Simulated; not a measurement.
A sound run on BeNi (Pm-3m), parallel moments (DFT, PBE, PAW with the program's default frozen-core files, scalar-relativistic):

```yaml
crystal:
  lattice:
    - [2.58699959, 0.0, 0.0]
    - [0.0, 2.58699959, 0.0]
    - [0.0, 0.0, 5.17399918]
  atoms:
    - { symbol: Be, position: [0.0, 0.0, 0.0] }
    - { symbol: Be, position: [0.0, 0.0, 0.5] }
    - { symbol: Ni, position: [0.5, 0.5, 0.25], spin: 1.5 }
    - { symbol: Ni, position: [0.5, 0.5, 0.75], spin: 1.5 }
magnetization:
  spin_polarized: true
kpoints:
  mp_grid: { grid: [12, 12, 6] }
scf:
  occupations: { method: fermi_dirac, width: 0.03 }
  lower_state_search: "off"
hamiltonian:
  xc: pbe
  pseudopotentials: { kind: paw }
output:
  forces: true
  stress: true
  eigenvalues: true
  populations: true
```

It converged in 20 iterations. The moments died out: the run ends unmagnetised. Pressure 5.35 GPa.

The input is then changed, output keys apart:

```diff
-  occupations: { method: fermi_dirac, width: 0.03 }
+  occupations: { method: fermi_dirac, width: 0.2 }
```

Q: How does the run end?

A: The run converged. Free energy -11866.9222 eV against -11866.8132 eV (not comparable, since the functional, the files or the filling changed), cell moment 0.00 μB, pressure 5.90 GPa. These settings were drawn wide on purpose, so the numbers show their effect and aren't offered as converged values.
```
band count auto-derived: 27 (N_el = 40.0; filled up to band 20; 26 by the electrons, moments and atoms)
Engine: dft
Pseudopotentials: kind: paw
Pseudopotential: Be, paw, valence charge 2, recommended cutoff 420 eV (normal), Be.paw
Pseudopotential: Ni, paw, valence charge 18, recommended cutoff 420 eV (normal), Ni.paw
Functional definition: PBE
  parameter kappa = 0.804
  parameter beta = 0.06672455060314922
  exchange = pbe_x(kappa = kappa, mu = beta*pi^2/3)
  correlation = pbe_c(beta = beta)
Crystal: 4 atoms, lattice volume = 34.627 Å³
Basis set: ecut = 420 eV, 677 PW (Γ), exchange–correlation on 36×36×72 points (8 copies of the dense FFT grid, shifted against one another)
Bands: 27, of which v1, the nominal top of the filled ones, is band 20 counted from 1 (19 counted from 0)
Symmetry: 32 space group operations
Space group: Pm-3m (ITA 221), of the structure as read, at distance tolerance 3.3e-5 Å
Magnetic group: BNS 221.92 (UNI 1594), of the structure as read, at distance tolerance 3.3e-5 Å
k-points: 112 of 864
Non-local potential: Be, projectors of the file, l = 0: 2, l = 1: 2, l = 2: 1
Non-local potential: Ni, projectors of the file, l = 0: 3, l = 1: 2, l = 2: 3, l = 3: 1
[...]
  max |Σ_I F_I| component: 4.93e-32 eV/Å
--- Stress (GPa, compression-positive) ---
        5.896154       0.000000       0.000000
        0.000000       5.896154       0.000000
        0.000000       0.000000       5.896154
  P = ⅓ Tr σ = 5.8962 GPa (58.962 kbar)
--- Band table (eV; the first three rows and the last of 224) ---
  k-point 0 ↑: bands = ["-88.3036", "-88.2968", "-48.7412", "-48.6621", "-48.6621", "-48.6621", "-48.6554", "-48.6554", "4.7867", "8.4163", "10.2887", "11.6567", "11.6567", "12.0928", "12.9260", "12.9260", "13.9781", "13.9781", "13.9781", "14.0646", "15.3265", "22.2619", "22.2619", "22.2619", "26.9761", "26.9761", "29.5804"]
  k-point 1 ↑: bands = ["-88.3032", "-88.2973", "-48.7359", "-48.6674", "-48.6616", "-48.6616", "-48.6559", "-48.6559", "4.9283", "7.8438", "10.7576", "11.6710", "11.6847", "12.0623", "12.9859", "12.9859", "13.8936", "13.8936", "13.9839", "14.0587", "15.5907", "21.4146", "22.4861", "22.4861", "26.3985", "26.3985", "29.6119"]
  k-point 2 ↑: bands = ["-88.3019", "-88.2985", "-48.7215", "-48.6819", "-48.6604", "-48.6604", "-48.6571", "-48.6571", "5.3458", "6.8873", "11.3499", "11.6892", "11.7621", "11.9800", "13.1557", "13.1557", "13.6760", "13.6760", "13.9996", "14.0428", "16.4486", "19.6757", "23.1220", "23.1220", "25.2450", "25.2450", "29.7058"]
  k-point 111 ↓: bands = ["-88.2868", "-88.2868", "-48.7291", "-48.7291", "-48.7291", "-48.7291", "-48.6871", "-48.6871", "10.4434", "10.4434", "11.2654", "11.2654", "11.2654", "11.2654", "13.1617", "13.1617", "14.6042", "14.6042", "16.4621", "16.4621", "16.4621", "16.4621", "20.5267", "20.5267", "21.2958", "21.2958", "25.3304"]
--- Löwdin populations: 4 sites ---
  site symbol       q [e]    m [muB]
     0     Be      1.0565     0.0000
     1     Be      1.0565     0.0000
     2     Ni     18.1437    -0.0000
     3     Ni     18.1437    -0.0000
  spilling = 0.039989 (of n_electrons = 40.000000)
```

Of two timed runs behind this (inputs of 4 atoms), the shorter needed 10 s of wall time and the longer 12 s, on 2 threads of Arm Neoverse V2. Launch command: `dft run input.yaml --threads 2 --pin off --max-ram 6144MiB --backend cpu --events-out ev --progress --plain --runs-dir out`. The hosts were shared with other jobs. The program was a development build.
